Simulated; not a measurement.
**From formation energies to a reaction energy: Al3C2**

All numbers below come from DFT PBE, scalar-relativistic, plane waves, PAW. All cells share a 420 eV cutoff and Γ-centred k meshes spaced at most about 0.3 Å⁻¹ (about 0.25 or finer for metals, 2π included). No spin polarisation.

The zero of energy is the elements' standard structures at the same level; no fitted shifts are applied.

These are static total energies at zero pressure. The reference form of C is held partly by dispersion forces, which this level lacks.

A trial structure of Al3C2 (reached from: Tm3Ru2 type (P6_3/m); relaxed: space group P6_3/m (No. 176), a = 5.186 Å, c = 5.241 Å) has a formation energy of 0.465 eV/atom. At its composition the lowest mixture among the elements and 1 reference phase computed alike (others may be missing) consists of these:

```json
{"phase": "Al (solid)", "source": "element", "ΔE_f (eV/atom)": "0.000"}
{"phase": "Al4C3 (R-3m)", "source": "COD", "ΔE_f (eV/atom)": "-0.089"}
```

Question: Write the balanced decomposition and find its energy per atom, per formula unit and per mole of formula units.

Answer: Balancing Al and C gives 3 Al3C2 → Al + 2 Al4C3. The left side holds 15 atoms, and the products take 1/15 (Al) and 14/15 (Al4C3) of them. The mixture therefore lies at 1/15 × (0.000) + 14/15 × (-0.089) = -0.083 eV/atom. The reaction energy is -0.083 − (0.465) = -0.548 eV/atom. Times 5 atoms that is -2.740 eV per Al3C2, and times 96.485 it is -264 kJ per mole of Al3C2. Decomposition is downhill, so the trial structure is unstable against this mixture.
